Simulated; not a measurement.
Crystals of one structure type (fluorite) and one family of elements, relaxed and computed with PBEsol in a plane-wave PAW code; HSE06 gaps on those cells.

```
crystal  gap (eV)  HSE06 gap (eV)
-------  --------  --------------
SrCl2        5.25            6.74
BaF2         6.83               ?
SrF2         6.90            9.12
CaF2         7.25            9.52
```

Fit a straight line to E_g(HSE06) against E_g and predict the withheld value.

Least squares on the 3 shown rows: E_g(HSE06) = 1.406 × E_g + (-0.632), with a scatter of 0.04. For BaF2 this gives 8.97. The run itself gave 8.89, slightly below the line. With two parameters fitted to three points, the scatter understates the line's uncertainty, so this miss doesn't show that BaF2 departs from the trend.

All cells were relaxed under the symmetry of their starts (and spin orders); stability against distortions was not tested throughout. Spin–orbit coupling is left out wherever it is not named.

Potentials: the later of the program's two PAW sets.
